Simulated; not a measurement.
TiSi in space group Pnma (No. 62; Ti on 4c, Si on 4c) at seven volumes, DFT-r²SCAN with PAW potentials, shape and atoms relaxed at each. One row is withheld.

```json
[
 {"V (Å³/atom)": "13.412", "P (GPa)": "17.58"},
 {"V (Å³/atom)": "13.854", "P (GPa)": "10.80"},
 {"V (Å³/atom)": "14.296", "P (GPa)": "?"},
 {"V (Å³/atom)": "14.738", "P (GPa)": "0.00"},
 {"V (Å³/atom)": "15.180", "P (GPa)": "-4.28"},
 {"V (Å³/atom)": "15.622", "P (GPa)": "-7.94"},
 {"V (Å³/atom)": "16.065", "P (GPa)": "-11.08"}
]
```

### Question
Fit the shown pressures and predict the withheld one.

### Answer
P = (3/2)B₀(x^(7/2) − x^(5/2))[1 + (3/4)(B′ − 4)(x − 1)] with x = (V₀/V)^(2/3). Least squares on the six rows gives V₀ = 14.738 Å³/atom, B₀ = 154 GPa, B′ = 4.12. At V = 14.296, x = 1.0205 and P = 4.99 GPa. The run itself gave 4.99 GPa.

The first step of the workflow began from a Materials Project structure; the Crystallography Open Database copy checked does not list it. COD files the formula under space group No. 25, but the FeB-type Pnma structure is the well-known form of TiSi. The r²SCAN relaxation kept the symmetry of its start; its stability against distortions is not shown here. No spin polarisation was allowed.

Potentials: the later of the program's two PAW sets.
